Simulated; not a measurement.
The relaxed structure here is a generated cell of Te2Mo: the first start was made by placing the elements on the sites of a structure type, and the end was not matched to a known phase here, so it may be hypothetical. Known forms of Te2Mo include space group No. 194.

A relaxed structure of Te2Mo. Space group Pnma (No. 62). The numbers are results of PBEsol (plane waves to 420 eV, PAW, scalar-relativistic), not measurements.

```xyz
12
Lattice="7.6985 0.0000 0.0000 0.0000 3.5876 0.0000 0.0000 0.0000 9.5650" Properties=species:S:1:pos:R:3 pbc="T T T"
Mo     1.9332     0.8969     0.8819
Mo     5.7825     0.8969     3.9006
Mo     5.7652     2.6907     8.6831
Mo     1.9160     2.6907     5.6644
Te     0.9728     0.8969     3.7864
Te     4.8220     0.8969     0.9961
Te     6.7257     2.6907     5.7786
Te     2.8765     2.6907     8.5689
Te     0.1007     0.8969     8.2549
Te     3.9500     0.8969     6.0925
Te     7.5977     2.6907     1.3101
Te     3.7485     2.6907     3.4724
```

| Property | Value |
|---|---|
| Volume per atom | 22.01 Å³ |
| Band gap | zero (metallic) |
| Density of states at the Fermi level | about 0.50 states/eV/atom (0.05 eV Fermi–Dirac broadening, 5×11×4 k-mesh) |
| Shortest distances | Mo–Te 2.75 Å; Te–Te 3.18 Å; Mo–Mo 3.59 Å |
| k-mesh | 5×11×4 |

Band energies at high-symmetry points (eV from the Fermi level; labels of this space group; no spin-orbit coupling), from −5 eV up to 2.2 eV:

```tsv
point	energies
Γ	-3.86 -3.63 -3.60 -3.35 -2.98 -2.91 -2.89 -2.49 -2.47 -2.29 -2.27 -2.01 -1.95 -1.58 -1.57 -1.16 -1.05 -0.88 -0.70 -0.58 -0.18 0.11 0.34 0.56 0.77 0.92 1.03 1.25 1.67 1.71 1.94 2.03 2.17
X	-4.29 -4.29 -3.44 -3.44 -3.28 -3.28 -2.95 -2.95 -2.37 -2.37 -1.95 -1.95 -1.69 -1.69 -1.30 -1.30 -0.95 -0.95 -0.58 -0.58 -0.14 -0.14 0.09 0.09 1.02 1.02 1.21 1.21 1.83 1.83 2.06 2.06
S	-4.29 -4.29 -4.29 -4.29 -3.61 -3.61 -3.61 -3.61 -2.23 -2.23 -2.23 -2.23 -1.82 -1.82 -1.82 -1.82 -0.39 -0.39 -0.39 -0.39 0.38 0.38 0.38 0.38 0.90 0.90 0.90 0.90 1.96 1.96 1.96 1.96
Y	-4.05 -4.05 -4.01 -4.01 -3.49 -3.49 -3.39 -3.39 -3.27 -3.27 -2.75 -2.75 -2.18 -2.18 -1.98 -1.98 -0.90 -0.90 0.00 0.00 0.47 0.47 0.91 0.91 1.04 1.04 1.32 1.32 1.86 1.86
Z	-4.39 -4.39 -4.07 -4.07 -3.24 -3.24 -3.10 -3.10 -2.84 -2.84 -2.50 -2.50 -2.15 -2.15 -1.76 -1.76 -1.48 -1.48 -1.02 -1.02 -0.89 -0.89 0.18 0.18 0.32 0.32 0.46 0.46 1.48 1.48 1.64 1.64 1.81 1.81
U	-4.65 -4.65 -4.48 -4.48 -3.17 -3.17 -3.07 -3.07 -2.86 -2.86 -2.53 -2.53 -1.79 -1.79 -1.73 -1.73 -1.60 -1.60 -1.05 -1.05 -0.73 -0.73 -0.57 -0.57 0.19 0.19 1.26 1.26 1.27 1.27 1.46 1.46
R	-4.39 -4.39 -4.39 -4.39 -3.20 -3.20 -3.20 -3.20 -2.66 -2.66 -2.66 -2.66 -1.63 -1.63 -1.63 -1.63 -0.38 -0.38 -0.38 -0.38 0.80 0.80 0.80 0.80 0.93 0.93 0.93 0.93 1.58 1.58 1.58 1.58
T	-4.38 -4.38 -4.16 -4.16 -3.89 -3.89 -3.30 -3.30 -2.85 -2.85 -2.83 -2.83 -2.10 -2.10 -1.73 -1.73 -0.77 -0.77 0.40 0.40 0.70 0.70 0.88 0.88 1.13 1.13 1.30 1.30 1.76 1.76 2.08 2.08
```

The calculation was run without spin polarisation, so it does not test for magnetism.

The run could not lose the symmetry of its start, so the end can be a saddle point.
